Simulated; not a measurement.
## Stress against strain in Bi

```
CELL_PARAMETERS angstrom
4.53900 0.00000 0.00000
-2.26950 3.93089 0.00000
0.00000 0.00000 11.82900
ATOMIC_POSITIONS crystal
Bi 0.33333 0.66667 0.25000
Bi 0.66667 0.33333 0.75000
```

Atoms are numbered in the order listed.

The geometry is COD entry 9011614, unchecked; take it as a test cell.

Spin–orbit coupling is left out, though it moves levels of the heavy atoms by tenths of an eV or more.

The calculation used DFT, PBEsol, all-electron LAPW, scalar-relativistic.

Numerical set-up: a Γ-centred 9×9×3 k mesh, Fermi–Dirac smearing of 0.03 eV, basis error target 0.5 meV/atom, no spin polarisation.

The strain is applied along the Cartesian axes of the cell as listed (the other components stay zero). Fractional coordinates are held (clamped ions).

σ is the change of stress from the unstrained cell, whose pressure is -3.54 GPa (positive in compression); in σ tension is positive, so slopes are stress–strain coefficients at that pressure. In a metal the k mesh adds noise.

Only quantities that a quadratic follows smoothly over the whole series are listed; rougher ones are left out.

```
    εzz  σzz (GPa)  σxx (GPa)
-0.0300       0.16       0.14
-0.0200       0.10       0.09
 0.0000       0.00       0.00
 0.0100      -0.04      -0.04
 0.0200      -0.09      -0.09
 0.0300      -0.12      -0.13
```

Fit the series and read off the stiffness at zero strain.

Least-squares fits y = p0 + p1 x + p2 x² to the rows give σzz (GPa): p1 = -4.67, p2 = 21; σxx (GPa): p1 = -4.49, p2 = 3.8. So C33 = -5 GPa and C13 = -4 GPa, for these axes.

One run, at εzz = -0.0100, is withheld. Predict its row.

The fits give 0.05, 0.05; the run gave 0.05, 0.05.

Timing: 7 timed runs behind this (inputs of 2 atoms) took 4.6 to 15 s of wall time each (median 4.8 s), on one thread of Arm Neoverse V1 or Intel Xeon 6975P-C (Granite Rapids). Launch command: `dft run input.yaml --threads 1 --pin off --max-ram 3072MiB --backend cpu --events-out ev --progress --plain --runs-dir out`. The hosts were shared, so the times are rough. The program was a development build.
